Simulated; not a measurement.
An input:

Input:
```yaml
crystal:
  lattice:
    - [-3.4539925445, 3.4539925445, 3.4539925445]
    - [3.4539925445, -3.4539925445, 3.4539925445]
    - [3.4539925445, 3.4539925445, -3.4539925445]
  atoms:
    - { symbol: As, position: [0.0, 0.25, 0.5] }
    - { symbol: As, position: [0.25, 0.5, 0.0] }
    - { symbol: As, position: [0.5, 0.0, 0.25] }
    - { symbol: As, position: [0.25, 0.25, 0.25] }
kpoints:
  mp_grid: { grid: [9, 9, 9] }
  band_path:
    path:
      - [[0.0, 0.0, 0.0], [0.5, -0.5, 0.5], [0.0, 0.0, 0.5], [0.0, 0.0, 0.0], [0.25, 0.25, 0.25], [0.5, -0.5, 0.5]]  # Γ-H-N-Γ-P-H
      - [[0.25, 0.25, 0.25], [0.0, 0.0, 0.5]]  # P-N
    npoints: 18
basis: { xc_grid: 2 }
hamiltonian:
  xc: pbesol
  pseudopotentials: { paw: { folder: ./paw }, kind: paw }
scf:
  n_extra_bands: 8
  convergence: { dr2_threshold: 0.0000000001 }
  occupations: { method: gaussian, width: 0.05 }
checkpoint: { write: metal.run }
output:
  forces: true
  stress: true
  eigenvalues: true
  cutoff_correction: 700 eV
  dos:
    e_range: [-15.0, 12.0]
    de: 0.05
    nscf_kmesh: { grid: [13, 13, 13] }
    projected: { site_lists: { cell: [As] } }
```

### Question
How many symmetry operations and irreducible k-points will the run report?

### Answer
24 operations, 35 of 729 k-points.

### Question
With a cutoff of 420 eV, how many plane waves at Γ?

### Answer
3151.

It took very roughly 60 core-seconds on shared server cores.

Space group I4_132. The start of the workflow was typed in or built on a structure type; neither database checked (COD, Materials Project) lists it. It is not the phase usual at ambient conditions (space group No. 166). Symmetry was held in the PBEsol relaxation. At this level the phase is dynamically unstable (imaginary phonons). The volume moved by 54 % from the start of the relaxation.

Potentials: the earlier of the program's two PAW sets. The files were generated under PBE; for other functionals the program regenerates the frozen cores, and for LDA and PBEsol the local potential too.

The program is a plane-wave DFT code.
